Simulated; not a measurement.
Here is an unrelaxed guess for Cu₃Rh.

```cif
data_structure
_symmetry_space_group_name_H-M 'P6/mmm'
_symmetry_Int_Tables_number 191
_cell_length_a 4.1889
_cell_length_b 4.1889
_cell_length_c 3.9061
_cell_angle_alpha 90.000
_cell_angle_beta 90.000
_cell_angle_gamma 120.000
_cell_volume 59.36
loop_
_atom_site_label
_atom_site_type_symbol
_atom_site_symmetry_multiplicity
_atom_site_Wyckoff_symbol
_atom_site_fract_x
_atom_site_fract_y
_atom_site_fract_z
_atom_site_occupancy
Cu1 Cu 3 g 0.50000 0.00000 0.50000 1
Rh1 Rh 1 a 0.00000 0.00000 0.00000 1
```

These are results of DFT PBE, scalar-relativistic, plane waves, PAW, not measurements. Cutoff 420 eV; k points 6×6×4 on the computed 4-atom cell (Γ-centred); Gaussian smearing, width 0.10 eV; no spin polarisation.

Energies over the elements count from the elements' standard structures at the same level, with no fitted energy shifts.

Problem. How far from equilibrium is it?

Solution. The pressure is 18.1 GPa (the mean over three directions, positive in compression), the largest force is 0.00 eV/Å (symmetry fixes the atoms), and the energy is +1.20 eV/atom against the elements. The shortest distance is 2.09 Å.

Problem. How much does it gain on relaxing, and where does it end?

Solution. Relaxing gains about 1.1 eV/atom (the start's value is from the coarse mesh, so the gain is rough) in 27 ionic steps and ends at +0.12 eV/atom on the finer mesh. The symmetry stays P6/mmm (No. 191). The volume per atom shrinks by 13.1 %, from 14.8 to 12.9 Å³. The shortest distance goes from 2.09 Å (Cu–Cu) to 2.43 Å (Cu–Cu). The ratio c/a of the conventional cell changes by a factor of 0.56. Conventional cell: a = 4.862 Å, c = 2.521 Å. Cu is surrounded by 6 Cu at 2.43–2.52 Å and 4 Rh at 2.74 Å; Rh has 2 Rh at 2.52 Å and 12 Cu at 2.74 Å.

The last run used collinear spin, a 12×12×18 mesh (in the run's order of axes) for its 4-atom cell and Gaussian smearing of 0.10 eV. The relaxation can't lower the symmetry of the start. Symmetry constrained the relaxation, so the result can be a saddle point. Another cell of Cu3Rh relaxed alike but without spin, in I4/mmm (a Materials Project cell), lies 77 meV/atom lower, so this cell isn't the stable form at this level.

Wall time of the runs with 4 atoms in the input, where recorded: PBE single point (2 runs), 1.8 to 6.3 s each; PBE cell relaxation (4 runs), 11 s to 3.6 min each. They ran on one thread of Intel Xeon 6975P-C (Granite Rapids). Launch command: `dft run input.yaml --threads 1 --pin off --max-ram 2560MiB --backend cpu --events-out ev --progress --plain --runs-dir out`. Each time covers all that its run computed. The hosts were shared, so the times are rough. The program was a development build.
